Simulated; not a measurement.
Values for one crystal, relaxed and computed with PBEsol (plane waves, PAW); other levels are named.

```yaml
volume_per_atom: 13.10 Å³
electronic_character: metallic (no gap)
Pressure derivative B′: 4.3
Elastic constants (relaxed ions, GPa): C11 = 501, C12 = 187, C13 = 213, C14 = 0.0, C33 = 503, C44 = 177
mechanical_stability: stable (all eigenvalues of C positive)
zone_centre_stability: no imaginary mode at Γ
Density of states at the Fermi level: 0.32 states/eV per atom (mean over ±0.08 eV)
```

Task: Pick the material that matches.
(A) NbNF2, P4/mmm (Nb on 1a, N on 1b, F on 2f)
(B) TaN, rock salt
(C) V2SiN, P6_3/mmc (V on 4f, Si on 2d, N on 2a)
(D) Ta2N, P-31m (Ta on 6k, N on 2d, N on 1a)

Result: D, Ta2N, P-31m (Ta on 6k, N on 2d, N on 1a)

The first step of the workflow began from a Materials Project structure, measured or hypothetical; the Crystallography Open Database copy checked does not list it. Whether it is the stable phase at ambient conditions was not checked. The PBEsol relaxation kept the symmetry of its start. No spin polarisation was allowed. With an odd number of electrons in the cell and no spin polarisation, the count alone makes it a metal. As this level gives no gap, shear constants depend on the k-mesh and smearing (Fermi–Dirac, 0.1 eV here). Scalar-relativistic: spin–orbit coupling is off unless named, which matters more the heavier the elements.

Potentials: the earlier of the program's two PAW sets. The files were generated under PBE; for other functionals the program regenerates the frozen cores, and for LDA and PBEsol the local potential too.
